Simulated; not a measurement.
Formation energies at 0 K from DFT-PBE with PAW potentials, against the elements in the same set-up, with no fitted corrections:

```
phase                                          ΔH_f (eV/atom)
---------------------------------------------  --------------
Hf3Ge2, P4/mbm (Hf on 2a, Hf on 4h, Ge on 4g)          -0.688
HfGe2, Cmcm (Hf on 4c, Ge on 4c, Ge on 4c)             -0.467
```

Is Hf2Ge, I4/mcm (Hf on 8h, Ge on 4a) stable against these phases and the elements? Estimate its formation energy too.

Its ΔH_f is -0.649 eV/atom. The lowest competing mixture is 0.83 Hf3Ge2 + 0.17 Hf (fractions of atoms) at -0.574 eV/atom, so it lies 76 meV/atom below it and is stable within this set. The full set behind this holds at least three quarters of the ordered compounds of these elements in the selection from the Crystallography Open Database that was checked; others could change the result.

Standing as an ambient phase not checked: Hf2Ge, I4/mcm (Hf on 8h, Ge on 4a); Hf3Ge2, P4/mbm (Hf on 2a, Hf on 4h, Ge on 4g); HfGe2, Cmcm (Hf on 4c, Ge on 4c, Ge on 4c). All cells were relaxed under the symmetry of their starts (and spin orders); stability against distortions was not tested throughout. Rows with no word on spin ran without spin polarisation. Spin–orbit coupling is left out wherever it is not named.

Potentials: the earlier of the program's two PAW sets.

Formation energies count from the lowest solids of the elements computed at the same level, not from gases.
